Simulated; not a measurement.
BaF$_{2}$ (fluorite, Fm-3m) under volume change, r²SCAN in a plane-wave PAW code, scaled uniformly.

| V (Å³/atom) | E − E(relaxed) (meV/atom) | P (GPa) | gap on the k-mesh (eV) |
|---|---|---|---|
| 18.027 | 36.6 | 7.20 | 7.81 |
| 18.622 | 15.3 | 4.37 | 7.67 |
| 19.216 | 3.6 | 2.00 | 7.54 |
| 19.810 | 0.0 | 0.00 | 7.41 |
| 20.404 | 3.2 | -1.68 | 7.29 |
| 20.999 | 12.2 | -3.10 | 7.17 |
| 21.593 | 25.9 | -4.29 | 7.05 |

Problem. What does a third-order Birch–Murnaghan fit give for V₀, B₀ and B′?

Solution. V₀ = 19.81 Å³/atom, B₀ = 61.0 GPa, B′ = 4.7.

Problem. How does the gap respond to pressure near equilibrium?

Solution. dE_g/d ln V ≈ -4.2 eV, so dE_g/dP = −(dE_g/d ln V)/B₀ ≈ 69 meV/GPa (for the gap sampled on this mesh).

The r²SCAN relaxation kept the symmetry of its start. Scalar-relativistic: spin–orbit coupling is off unless named, which matters more the heavier the elements.

Potentials: the later of the program's two PAW sets.
